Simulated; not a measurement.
GaAs:
```yaml
crystal:
  lattice:
    - [0.00000, 2.82963, 2.82963]
    - [2.82963, 0.00000, 2.82963]
    - [2.82963, 2.82963, 0.00000]
  atoms:
    - { symbol: Ga, position: [0.00000, 0.00000, 0.00000] }
    - { symbol: As, position: [0.75000, 0.75000, 0.75000] }
```

Relaxed with PBEsol. Special points in fractions of this cell's reciprocal vectors: Γ (0.000, 0.000, 0.000); X (0.500, 0.000, 0.500); U (0.625, 0.250, 0.625); K (0.375, 0.375, 0.750); L (0.500, 0.500, 0.500); W (0.500, 0.250, 0.750).

Question: List the band energies nearest the valence-band maximum at these points for PBEsol in a plane-wave PAW code.

Answer: In eV from the valence-band maximum; about four levels below and three above (degenerate sets whole), none deeper than 8.9 eV; points with the same levels are listed once.

```tsv
k	below	above
Γ	0.00 0.00 0.00	0.42 3.70 3.70 3.70
X	-6.82 -2.68 -2.68	1.36 1.58 10.11 10.11
U	-6.63 -3.88 -2.26	1.88 4.57 7.87
L	-6.65 -1.14 -1.14	0.92 4.59 4.59
W	-6.63 -3.55 -3.36	4.58 4.63 5.34
```

Space group F-43m (zinc blende). The PBEsol relaxation kept the symmetry of its start. Scalar-relativistic: spin–orbit coupling is off unless named, which matters more the heavier the elements.

Potentials: the earlier of the program's two PAW sets. The files were generated under PBE; for other functionals the program regenerates the frozen cores, and for LDA and PBEsol the local potential too.
